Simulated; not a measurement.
TiPt:
```cif
data_PtTi
_chemical_formula_sum 'Pt1 Ti1'
_space_group_name_H-M_alt 'Pm-3m'
_space_group_IT_number 221
_space_group_name_Hall '-P 4 2 3'
_cell_length_a 3.14100
_cell_length_b 3.14100
_cell_length_c 3.14100
_cell_angle_alpha 90.000
_cell_angle_beta 90.000
_cell_angle_gamma 90.000
loop_
_atom_site_label
_atom_site_type_symbol
_atom_site_symmetry_multiplicity
_atom_site_Wyckoff_symbol
_atom_site_fract_x
_atom_site_fract_y
_atom_site_fract_z
_atom_site_occupancy
Pt1 Pt 1 a 0.00000 0.00000 0.00000 1
Ti1 Ti 1 b 0.50000 0.50000 0.50000 1
```

Relaxed with PBEsol.

Problem. Decompose the optical modes at the zone centre into irreducible representations, and say which are infrared and Raman allowed.

Solution. Point group m-3m: Γ_opt = T1u. Infrared: T1u. Raman: none.

Problem. Assign frequencies (DFPT, the unnamed program at the PBEsol level (PAW)).

Solution. T1u 148 cm⁻¹.

The workflow started from an entry of the Crystallography Open Database (COD). Its standing as an ambient phase is unchecked. Symmetry was held in the PBEsol relaxation. At this level the phase is mechanically unstable. No spin polarisation was allowed. As this level gives no gap, phonon frequencies hold no LO–TO term and depend on the k-mesh and smearing (Fermi–Dirac, 0.1 eV here). Scalar-relativistic: spin–orbit coupling is off unless named, which matters more the heavier the elements.

Potentials: the later of the program's two PAW sets.
